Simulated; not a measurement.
MnN:
```
MnN
1.0
    0.00000     2.08378     2.08378
    2.08378     0.00000     2.08378
    2.08378     2.08378     0.00000
Mn N
1 1
Direct
  0.00000   0.00000   0.00000
  0.75000   0.75000   0.75000
```

Relaxed with LDA. Special points in fractions of this cell's reciprocal vectors: Γ (0.000, 0.000, 0.000); X (0.500, 0.000, 0.500); U (0.625, 0.250, 0.625); K (0.375, 0.375, 0.750); L (0.500, 0.500, 0.500); W (0.500, 0.250, 0.750).

Q: List the band energies nearest the Fermi level at these points for plane-wave PAW LDA.

A: In eV from the Fermi level; about four levels below and three above (degenerate sets whole), none deeper than 8.9 eV; … stands for higher levels left out; points with the same levels are listed once.

| k | below | above |
|---|---|---|
| Γ | -6.25 -6.25 -6.25 -0.74 -0.74 | 3.79 … |
| X | -7.96 -4.42 -4.42 -2.23 | 0.04 0.93 0.93 |
| U | -5.02 -4.80 -2.36 -0.49 | 0.34 1.69 … |
| L | -5.66 -5.66 -0.36 -0.36 | 0.05 … |
| W | -5.45 -4.38 -2.48 -0.90 | 0.33 1.22 … |

Space group F-43m (zinc blende). The first step of the workflow began from a Materials Project structure, measured or hypothetical; the Crystallography Open Database copy checked does not list it. Its standing as an ambient phase is unchecked. Symmetry was held in the LDA relaxation; whether a distortion lowers the energy is not shown. No spin polarisation was allowed.

Potentials: the later of the program's two PAW sets.
